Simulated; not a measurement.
Problem. Each is relaxed and computed with PBEsol (plane waves, PAW). Which alone has a direct gap?
A. MgInGaO4, R3m (Pearson symbol hR7)
B. MgIn2O4, spinel
C. MgSnO3, cubic perovskite
D. MgO, CsCl type

Solution. B, MgIn2O4, spinel. MgIn2O4: gap 1.92 eV (direct); MgInGaO4: gap 2.07 eV (indirect); MgSnO3: gap 0.97 eV (indirect); MgO: gap 2.47 eV (indirect). Constructed cells (a structure type filled with these elements, in neither database checked): MgInGaO4, R3m (Pearson symbol hR7); MgSnO3, cubic perovskite. Built on a structure type that need not be the filed one of that space group: MgIn2O4, spinel. Not the usual ambient phase: MgO, CsCl type. Standing as an ambient phase not checked: MgIn2O4, spinel. Unstable at this level: MgSnO3, cubic perovskite; MgO, CsCl type. All cells were relaxed under the symmetry of their starts (and spin orders); stability against distortions was not tested throughout. Scalar-relativistic: spin–orbit coupling is off unless named, which matters more the heavier the elements.

Potentials: the earlier of the program's two PAW sets. The files were generated under PBE; for other functionals the program regenerates the frozen cores, and for LDA and PBEsol the local potential too.
